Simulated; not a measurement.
Relaxed-ion elastic tensor of TiPbO$_{3}$ (cubic perovskite, space group No. 221) in GPa (Voigt order), the unnamed program at the LDA level (PAW); density 8.59 g/cm³, 11.72 Å³ per atom.

|  | 1 | 2 | 3 | 4 | 5 | 6 |
|---|---|---|---|---|---|---|
| 1 | 348 | 135 | 135 | 0.0 | 0.0 | 0.0 |
| 2 | 135 | 348 | 135 | 0.0 | 0.0 | 0.0 |
| 3 | 135 | 135 | 348 | 0.0 | 0.0 | 0.0 |
| 4 | 0.0 | 0.0 | 0.0 | 105 | 0.0 | 0.0 |
| 5 | 0.0 | 0.0 | 0.0 | 0.0 | 105 | 0.0 |
| 6 | 0.0 | 0.0 | 0.0 | 0.0 | 0.0 | 105 |

Q: Is the crystal mechanically stable?

A: Yes: the smallest eigenvalue of C is 105 GPa.

Q: Work out the Voigt, Reuss and Hill averages.

A: K_V = 206, K_R = 206, K_H = 206; G_V = 106, G_R = 105, G_H = 105 GPa.

Q: Give Young's modulus, Poisson's ratio, Pugh's ratio and the universal anisotropy index.

A: E = 9KG/(3K + G) = 270 GPa; ν = 0.28; K/G = 1.95 (ductile by the Pugh limit of 1.75); A_U = 5G_V/G_R + K_V/K_R − 6 = 0.00.

Q: Estimate the sound speeds and the Debye temperature.

A: v_l = √((K + 4G/3)/ρ) = 6350 m/s, v_t = √(G/ρ) = 3510 m/s, mean 3910 m/s; Θ = (h/k)(3n/4πV)^(1/3) v_m = 512 K.

Q: Give the Zener ratio and Young's modulus along [100], [110] and [111].

A: A = 2C44/(C11 − C12) = 0.99; 1/E = S11 − 2(S11 − S12 − S44/2)Γ with Γ = 0, 1/4, 1/3 gives 272, 270, 269 GPa.

Q: Solve the Christoffel equation for the three sound speeds along [100], [110], [111].

A: Eigenvalues of C_ijkl n_j n_l equal ρv². In km/s, slowest first: [100] 3.50, 3.50, 6.36; [110] 3.50, 3.52, 6.35; [111] 3.51, 3.51, 6.35.

Space group Pm-3m (cubic perovskite). This is a known high-temperature phase of the composition, computed here at zero pressure and temperature. The LDA relaxation kept the symmetry of its start. At this level the phase is dynamically unstable (imaginary phonons). The run is not spin-polarised. Spin–orbit coupling is left out wherever it is not named.

Potentials: the earlier of the program's two PAW sets. The files were generated under PBE; for other functionals the program regenerates the frozen cores, and for LDA and PBEsol the local potential too.
